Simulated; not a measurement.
Data:

CsCl:
```
CELL_PARAMETERS angstrom
      0.00000     3.44904     3.44904
      3.44904     0.00000     3.44904
      3.44904     3.44904     0.00000
ATOMIC_POSITIONS crystal
  Cs 0.00000 0.00000 0.00000
  Cl 0.50000 0.50000 0.50000
```

This is the PBEsol-relaxed structure.

Question: All from PBEsol (plane waves, PAW), unless another level is named. Estimate the smallest direct gap on the standard path.

Answer: 4.94 eV.

Question: Next, the gap with spin–orbit coupling?

Answer: 4.82 eV.

Question: And the HSE06 gap on the PBEsol cell?

Answer: 6.28 eV.

Space group Fm-3m (rock salt). The workflow started from a Materials Project entry (that database holds measured and hypothetical structures alike); the Crystallography Open Database files this formula in space group No. 225, but the cells were not matched. It is not the phase usual at ambient conditions (space group No. 221). The cell was relaxed with PBEsol under the symmetry of its start; whether a distortion lowers the energy is not shown. Spin–orbit coupling is left out wherever it is not named.

Potentials: the earlier of the program's two PAW sets. The files were generated under PBE; for other functionals the program regenerates the frozen cores, and for LDA and PBEsol the local potential too.
